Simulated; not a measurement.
LaSF:
```
CELL_PARAMETERS angstrom
      4.05635     0.00000     0.00000
      0.00000     4.05635     0.00000
      0.00000     0.00000     7.02710
ATOMIC_POSITIONS crystal
  F  0.00000 0.00000 0.00000
  F  0.50000 0.50000 0.00000
  La 0.50000 0.00000 0.23166
  La 0.00000 0.50000 0.76834
  S  0.50000 0.00000 0.64942
  S  0.00000 0.50000 0.35058
```

Relaxed with PBE. Special points in fractions of this cell's reciprocal vectors: Γ (0.000, 0.000, 0.000); X (0.000, 0.500, 0.000); M (0.500, 0.500, 0.000); Z (0.000, 0.000, 0.500); R (0.000, 0.500, 0.500); A (0.500, 0.500, 0.500).

Problem. List the band energies nearest the valence-band maximum at these points for PBE in a plane-wave PAW code.

Solution. In eV from the valence-band maximum; about four levels below and three above (degenerate sets whole), none deeper than 8.9 eV; points with the same levels are listed once.

| k | below | above |
|---|---|---|
| Γ | -1.24 -1.24 -0.06 -0.06 0.00 | 1.49 2.71 3.15 3.15 3.15 |
| X | -1.58 -1.58 -0.91 -0.91 | 3.04 3.04 3.30 3.30 |
| M | -1.21 -1.21 -0.50 -0.50 | 3.02 3.02 3.21 3.21 |
| Z | -1.13 -1.13 -0.67 -0.15 -0.15 | 2.01 2.18 3.16 3.16 |
| R | -1.52 -1.52 -0.83 -0.83 | 3.04 3.04 3.28 3.28 3.29 3.29 |
| A | -1.01 -1.01 -0.48 -0.48 | 3.05 3.05 3.16 3.16 |

Space group P4/nmm. The workflow started from an entry of the Crystallography Open Database (COD). Its standing as an ambient phase is unchecked. The cell was relaxed with PBE under the symmetry of its start; whether a distortion lowers the energy is not shown. Spin–orbit coupling is left out wherever it is not named.

Potentials: the later of the program's two PAW sets.
